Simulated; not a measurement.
MgO:
```
CELL_PARAMETERS angstrom
      3.30273     0.00000     0.00000
     -1.65136     2.86025     0.00000
      0.00000     0.00000     5.02073
ATOMIC_POSITIONS crystal
  Mg 0.33333 0.66667 0.00374
  Mg 0.66667 0.33333 0.50374
  O  0.33333 0.66667 0.40086
  O  0.66667 0.33333 0.90086
```

x, y and z are the axes in which the lattice vectors are written.

Q: Give the high-frequency dielectric tensor and the Born effective charge tensors of the independent atoms from DFPT, plane-wave PAW PBEsol.

A: 
ε∞:
```
3.03  0.00  0.00
0.00  3.03  0.00
0.00  0.00  3.14
```
Z* of atom 1 (Mg), rows: field, columns: displacement, in e:
```
1.80  0.00  0.00
0.00  1.80  0.00
0.00  0.00  1.90
```
Z* of atom 3 (O), rows: field, columns: displacement, in e:
```
-1.80   0.00   0.00
 0.00  -1.80   0.00
 0.00   0.00  -1.90
```

Space group P6_3mc (wurtzite). The workflow started from a Materials Project entry (that database holds measured and hypothetical structures alike); the Crystallography Open Database copy checked does not list it. It is not the phase usual at ambient conditions (space group No. 225). The PBEsol relaxation kept the symmetry of its start; phonons on a q-mesh show no instability.

Potentials: the later of the program's two PAW sets.
